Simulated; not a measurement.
Computed with DFT PBE, scalar-relativistic, plane waves, PAW. Cutoff 420 eV, Γ-centred 6×4×6 mesh (16-atom cell), Gaussian smearing of 0.10 eV, no spin polarisation.

The zero of energy is the elements' standard structures at the same level; no fitted shifts are applied.

Question: Give a relaxed trial structure of an orthorhombic metal with formula Sc3As, with a formation energy near −0.73 eV/atom and a density near 3.99 g/cm³, in a cell of 16 atoms. Its symmetry should be Pnma (No. 62).

Answer: Sc3As, space group Pnma (No. 62). Sc on a site of symmetry m is surrounded by 2 As at 2.75–2.78 Å, 6 Sc at 3.20–3.37 Å, 1 As at 3.42 Å and 6 Sc at 3.56–3.70 Å; around Sc on a site of symmetry 1 lie 3 As at 2.75–2.90 Å and 11 Sc at 3.12–3.68 Å; As is surrounded by 8 Sc at 2.75–2.90 Å and 1 Sc at 3.42 Å.

```
CELL_PARAMETERS angstrom
6.91019 0.00000 0.00000
0.00000 8.63003 0.00000
0.00000 0.00000 5.85042
ATOMIC_POSITIONS crystal
Sc 0.97686 0.75000 0.13724
Sc 0.47686 0.75000 0.36276
Sc 0.31820 0.95337 0.85738
Sc 0.81820 0.54663 0.64262
Sc 0.31820 0.54663 0.85738
Sc 0.81820 0.95337 0.64262
Sc 0.02314 0.25000 0.86276
Sc 0.52314 0.25000 0.63724
Sc 0.18180 0.04663 0.35738
Sc 0.68180 0.04663 0.14262
Sc 0.18180 0.45337 0.35738
Sc 0.68180 0.45337 0.14262
As 0.12294 0.75000 0.57954
As 0.62294 0.75000 0.92046
As 0.87706 0.25000 0.42046
As 0.37706 0.25000 0.07954
```

The volume per atom is 21.81 Å³. The density is 3.99 g/cm³ and the energy over the elements is −0.73 eV/atom. The gap on the 6×4×6 mesh of the 16-atom cell is 0 eV (a metal).

The cell was found from a proposed guess, not taken from experiment. The answer needn't be unique; the calculation gave this one.

The reference form of As is held partly by dispersion forces, which this level lacks. Symmetry constrained the relaxation, so the result can be a saddle point.

Wall times with 16 atoms in the input, where recorded: PBE single point, 1.9 min; PBE cell relaxation (2 runs), 87 s to 4.9 min each. They ran on one thread of Intel Xeon 6975P-C (Granite Rapids). Launch command: `dft run input.yaml --threads 1 --pin off --max-ram 2560MiB --backend cpu --events-out ev --progress --plain --runs-dir out`. Each time covers all that its run computed. The hosts were shared, and the program was a development build.
